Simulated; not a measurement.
CsPbBr$_{3}$ (cubic perovskite), relaxed and computed with several functionals (plane waves, PAW). Much of their spread follows the volume that each gives.

| functional | V (Å³/atom) | B₀ by P(V) fit (GPa) |
|---|---|---|
| LDA | 38.29 | ? |
| PBEsol | 40.38 | 21.4 |
| r²SCAN | 41.79 | 21.0 |
| HSE06 | 42.57 | 19.8 |
| PBE | 43.17 | 18.4 |

Question: Fit a straight line to ln B₀ against ln V and predict the withheld value.

Answer: Least squares on the 4 shown rows: ln B₀ = -2.12 × ln V + (10.924), with a scatter of 3 %. For LDA this gives 24.4. The run itself gave 25.3, above the line by slightly more than the scatter.

Not the usual ambient phase: CsPbBr3, cubic perovskite. All cells were relaxed under the symmetry of their starts (and spin orders); stability against distortions was not tested throughout. Scalar-relativistic: spin–orbit coupling is off unless named, which matters more the heavier the elements.

Potentials: the later of the program's two PAW sets.

The program is a plane-wave DFT code.
